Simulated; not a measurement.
According to PBE+D3(BJ) in a plane-wave PAW code, ZnS in the rock salt structure (Fm-3m) relaxes to a = 5.034 Å. Zn has 6 nearest neighbours from 2.52 Å (octahedral); S has 6 nearest neighbours from 2.52 Å (octahedral). Against the elements it lies at -0.57 eV/atom, with no fitted shifts.

Electronic character: metallic (no gap).

The bulk modulus is 95.6 GPa.

This is a known high-pressure phase of the composition, computed here at zero pressure and temperature. Symmetry was held in the PBE+D3(BJ) relaxation; whether a distortion lowers the energy is not shown. The references are the lowest solids computed at this level, not always the standard phases.

Potentials: the later of the program's two PAW sets.
